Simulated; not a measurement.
One starting cell of ScF3 (a generated trial cell of ScF3 in the AFLOW prototype AB3_hP8_194_c_bf (D0_18, as in Na3As)) was relaxed twice with the program (plane waves, PAW, scalar-relativistic): with PBEsol at 420 eV and with PBE at 420 eV. The PBEsol result:

ScF3 is taken in the hexagonal space group P6₃/mmc (No. 194), Pearson symbol hP8. Conventional cell: a = b = 3.738 Å, c = 6.470 Å, α = β = 90.00°, γ = 120.00°. F1 on 2b is coordinated by 3 Sc at 2.158 Å (trigonal planar). F2 on 4f is surrounded by 1 Sc at 2.082 Å and 3 Sc at 2.447 Å (tetrahedral). Sc on 2d is surrounded by 5 F at 2.082–2.158 Å and 6 F at 2.447 Å. (Neighbours: up to the widest gap in distance over summed covalent radii, below 1.35, at either atom; cation-cation and far metal-metal contacts left out.)

| quantity | PBEsol | PBE |
|---|---|---|
| space group | P6₃/mmc | P6₃/mmc |
| volume (Å³/atom) | 9.79 | 10.27 |
| a (Å) | 3.738 | 3.813 |
| c (Å) | 6.470 | 6.526 |
| gap (eV, no spin-orbit coupling) | 4.84 | 4.70 |

Both levels end in the same structure; PBE's volume is 5.0 % larger; its gap is 0.14 eV smaller. Neither column is exact.

No spin polarisation in the result.

The run could not lose the symmetry of its start.

The first start was generated by placing the elements on the sites of a structure type. A measured structure of ScF3 has the same space group, P6₃/mmc (No. 194); the sites were not compared with it.

The program is a code for electronic structure.
